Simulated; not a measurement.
**How far is this Ni2Pt3 from the hull?**

Method: DFT PBE, scalar-relativistic, plane waves, PAW. Settings: cutoff 420 eV, Γ-centred meshes spaced at most about 0.3 Å⁻¹, and about 0.25 Å⁻¹ or finer for metals (2π included), Gaussian smearing. Spin is collinear.

Energies over the elements count from the elements' standard structures at the same level, with no fitted energy shifts.

All energies are static (0 K, no zero-point motion). These runs have no spin–orbit coupling, which can matter for Pt. The magnetic state reached may not be the lowest.

The competitors are the elements and 3 reference phases of this chemical system (from databases or known types: Ni3Pt, NiPt, NiPt3), relaxed at the same level; other known phases may be missing.

The candidate was reached from: Ni and Pt ordered on hcp sites.

```xyz
10
Lattice="2.7354 0.0000 0.0000 -1.3677 2.3689 0.0000 0.0000 0.0000 21.7632" Properties=species:S:1:pos:R:3 pbc="T T T"
Ni    0.0000    0.0000    0.0000
Ni    0.0000    1.5793    6.6581
Ni    0.0000    1.5793   10.8816
Ni    0.0000    1.5793   15.1051
Pt    0.0000    0.0000    4.5567
Pt    0.0000    0.0000    8.7709
Pt    0.0000    0.0000   12.9923
Pt    0.0000    0.0000   17.2065
Pt    0.0000    1.5793    2.1057
Pt    0.0000    1.5793   19.6575
```

Task: Into what would it decompose?

Result: Its formation energy is -0.003 eV/atom. The lowest competing mixture at this composition is this:

| phase | space group | source | share of atoms | ΔE_f (eV/atom) |
| --- | --- | --- | --- | --- |
| NiPt | P4/mmm (No. 123) | Materials Project | 0.6000 | -0.093 |
| NiPt3 | Pm-3m (No. 221) | Materials Project | 0.4000 | -0.063 |

The mixture lies at -0.081 eV/atom, and the candidate lies 78 meV/atom above it. The candidate matches no cell in the subsets of the Crystallography Open Database and the Materials Project at hand. It is metastable at best. Whether it is a true minimum wasn't tested by phonons. It carries parallel moments up to 0.9 μB.
